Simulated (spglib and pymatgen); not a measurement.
Simulated powder pattern, Co Kα, λ = 1.79026 Å (kinematic, ideal powder, no thermal factors, no anomalous dispersion; the 14 strongest lines at most, above 1 %, up to 2θ = 90°):

```tsv
2θ (°)	I/Imax (%)
32.85	100
42.18	89
47.14	29
65.09	56
68.88	12
73.49	5.4
78.44	15
82.86	13
84.18	14
```

Task: To which candidate does the pattern belong?
A) Mg2Ge, Fm-3m (No. 225), a = b = c = 6.3686 Å, α = β = γ = 90.00°
B) MgS, Fm-3m (No. 225), a = b = c = 5.2088 Å, α = β = γ = 90.00°
C) Mg2Si, Fm-3m (No. 225), a = b = c = 6.3396 Å, α = β = γ = 90.00°
D) MgH2, P4₂/mnm (No. 136), a = b = 4.4767 Å, c = 2.9925 Å, α = β = γ = 90.00°

Result: D, MgH2, P4₂/mnm (No. 136), a = b = 4.4767 Å, c = 2.9925 Å, α = β = γ = 90.00°

Other candidates: Mg2Si, DFT-relaxed, Materials Project mp-1367; MgS, DFT-relaxed, Materials Project mp-1315; Mg2Ge, DFT-relaxed, Materials Project mp-408.

Coordinates from mp-23710 of the Materials Project (computed, not measured). Worked out with spglib and pymatgen to 0.01 Å.
